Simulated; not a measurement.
Given:

NaF:
```
CELL_PARAMETERS angstrom
      0.00000     2.31469     2.31469
      2.31469     0.00000     2.31469
      2.31469     2.31469     0.00000
ATOMIC_POSITIONS crystal
  Na 0.00000 0.00000 0.00000
  F  0.50000 0.50000 0.50000
```

This is the PBEsol-relaxed structure.

**Question.** All from PBEsol in a plane-wave PAW code, unless another level is named. Predict the Born charges (a third of the trace).

**Answer.** Na +1.01, F -1.01 e.

**Question.** And the static dielectric constant ε0 (ions relaxed, cell fixed)?

**Answer.** 5.31.

**Question.** Next, the electronic dielectric constant ε∞ (DFPT)?

**Answer.** 1.90.

Space group Fm-3m (rock salt). Symmetry was held in the PBEsol relaxation; of distortions, only those at the zone centre were tested.

Potentials: the later of the program's two PAW sets.
